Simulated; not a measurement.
# Relaxing Zr2P

All numbers below come from DFT PBEsol, scalar-relativistic, plane waves, PAW. Settings: 420 eV cutoff, 6×6×10 k-mesh, Gaussian smearing of 0.10 eV, no spin polarisation.

What was changed in Zr2N: N → P on all its sites, cell and atoms relaxed.

Command:

```bash
dft run input.yaml --threads 1 --pin off --max-ram 2560MiB --backend cpu --events-out ev --progress --plain --runs-dir out
```

Input:

```yaml
crystal:
  lattice:
    - [5.9432677311, 0.0, 0.0]
    - [0.0, 5.9432677311, 0.0]
    - [0.0, 0.0, 3.6571938275]
  atoms:
    - { symbol: Zr, position: [0.2955338623, 0.2955338623, 0.0] }
    - { symbol: Zr, position: [0.7044661377, 0.7044661377, 0.0] }
    - { symbol: Zr, position: [0.7955338623, 0.2044661377, 0.5] }
    - { symbol: Zr, position: [0.2044661377, 0.7955338623, 0.5] }
    - { symbol: P, position: [0.0, 0.0, 0.0] }
    - { symbol: P, position: [0.5, 0.5, 0.5] }
basis:
  ecutwfc: 420
kpoints:
  mp_grid: { grid: [6, 6, 10] }
hamiltonian:
  xc: pbesol
scf:
  occupations: { method: gaussian, width: 0.1 }
output:
  forces: true
  stress: true
  eigenvalues: true
relax:
  adjacent_minimum: "off"
  f_tol: 0.01
  max_steps: 60
  cell: { stress_tol: 0.1 }
```

F is the free energy. Steps run on the plane waves of an earlier cell, but the last one, and at times one on the way, on a freshly chosen basis, so a repeated geometry can differ a little in energy.

Steps:

| step | F − F(1) (eV) | largest force component (eV/Å) | V (Å³/atom) | P (GPa) |
| --- | --- | --- | --- | --- |
| 1 | 0.0000 | 0.020 | 21.530 | -0.03 |
| 2 | 0.0003 | 0.027 | 21.529 | 0.02 |
| 3 | -0.0005 | 0.000 | 21.527 | 0.00 |
| 4 | -0.0005 | 0.000 | 21.527 | 0.00 |

Relaxed structure:

```xyz
6
Lattice="5.9358 0.0000 0.0000 0.0000 5.9358 0.0000 0.0000 0.0000 3.6658" Properties=species:S:1:pos:R:3 pbc="T T T"
Zr    1.7565    1.7565    0.0000
Zr    4.1793    4.1793    0.0000
Zr    4.7245    1.2114    1.8329
Zr    1.2114    4.7245    1.8329
P     0.0000    0.0000    0.0000
P     2.9679    2.9679    1.8329
```

Symmetry: P4_2/mnm, No. 136, tetragonal system. Conventional cell: a = 5.936 Å, b = 5.936 Å, c = 3.666 Å, α = 90.00°, β = 90.00°, γ = 90.00°. Around Zr (site symmetry m2m) lie 3 P at 2.48 to 2.51 Å. Around P (site symmetry mmm) lie 6 Zr at 2.48 to 2.51 Å.

The run converged. The run took 40 s on 1 thread of Intel(R) Xeon(R) 6975P-C (Granite Rapids) (shared host), peak memory 0.55 GiB.